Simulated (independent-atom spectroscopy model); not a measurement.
Simulated ion backscattering from a thin film (Rutherford cross sections with L'Ecuyer screening, mean atomic weights, no energy loss or resonances); ideal resolution, and atoms about as light as the ion give no peak. Conditions: 2 MeV ⁴He ions, scattering angle 170°.

Q: Which composition gives this spectrum?

```tsv
energy (keV)	relative intensity
1105	1.6
1215	17.4
1463	5.2
1786	100.0
```

In this model the signal per atom, relative to the largest, is 0.0486 for the peak at 1105, 0.0746 for the peak at 1215, 0.157 for the peak at 1463, 1.00 for the peak at 1786.

A. Ce₂AlV₂S₁₄
B. Ce₃Al₂V₃S₅
C. Ce₂AlVS₇
D. Ce₃AlVS₇

A: D. Assignments: 1105 Al, 1215 S, 1463 V, 1786 Ce. Intensity over signal per atom gives Al 1.6/0.0486 ≈ 33, S 17.4/0.0746 ≈ 230, V 5.2/0.157 ≈ 33, Ce 100.0/1.00 ≈ 100, in the ratio 1 : 7 : 1 : 3.
